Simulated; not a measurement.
V3Ge:
```yaml
crystal:
  lattice:
    - [0.00000, 2.99712, 2.99712]
    - [2.99712, 0.00000, 2.99712]
    - [2.99712, 2.99712, 0.00000]
  atoms:
    - { symbol: Ge, position: [0.00000, 0.00000, 0.00000] }
    - { symbol: V, position: [0.50000, 0.50000, 0.50000] }
    - { symbol: V, position: [0.25000, 0.25000, 0.25000] }
    - { symbol: V, position: [0.75000, 0.75000, 0.75000] }
```
The run is spin-polarised; directions of the spins, atom by atom: 0 ↓ ↑ ↑.

Relaxed with r²SCAN. Special points in fractions of this cell's reciprocal vectors: Γ (0.000, 0.000, 0.000); X (0.500, 0.000, 0.500); U (0.625, 0.250, 0.625); K (0.375, 0.375, 0.750); L (0.500, 0.500, 0.500); W (0.500, 0.250, 0.750).

### Question
List the band energies nearest the Fermi level at these points for r²SCAN in a plane-wave PAW code.

### Answer
In eV from the Fermi level; about four levels below and three above (degenerate sets whole), none deeper than 8.9 eV; points with the same levels are listed once.

| k | below | above |
|---|---|---|
| Γ ↑ | -2.78 -2.78 -0.65 -0.65 -0.65 | 1.45 1.45 1.45 |
| X ↑ | -2.52 -2.52 -1.34 -1.09 -1.09 | 0.16 0.16 1.09 |
| U ↑ | -0.81 -0.62 -0.28 -0.07 | 0.49 1.87 1.95 |
| L ↑ | -1.04 -1.04 -0.07 -0.03 -0.03 | 2.13 2.13 2.63 |
| W ↑ | -0.86 -0.45 -0.45 -0.07 | 0.58 2.09 2.09 |
| Γ ↓ | -2.33 -2.33 -0.89 -0.89 -0.89 | 2.59 2.59 2.59 |
| X ↓ | -2.33 -2.33 -0.85 -0.85 -0.48 | 0.73 1.22 1.22 |
| U ↓ | -2.25 -1.13 -0.97 -0.59 | 0.13 0.54 0.77 |
| L ↓ | -1.14 -1.14 -1.08 -0.29 -0.29 | 0.88 1.06 1.06 |
| W ↓ | -1.89 -1.05 -1.05 -0.73 | 0.43 0.43 0.65 |

Space group Fm-3m. A made-up cell: these elements were put on the sites of a structure type; neither database checked (COD, Materials Project) lists it. COD files the formula under space group No. 223. Its standing as an ambient phase is unchecked. The r²SCAN relaxation kept the symmetry of its start; whether a distortion lowers the energy is not shown. Spin order of the final state: ferrimagnetic, chosen from 2 collinear starts compared on coarse meshes (ties went to the first, and starts can fall back to one state), not a proven ground state. The program gave a warning on the electronic state, which may not be the lowest. Spin–orbit coupling is left out wherever it is not named.

Potentials: the earlier of the program's two PAW sets.
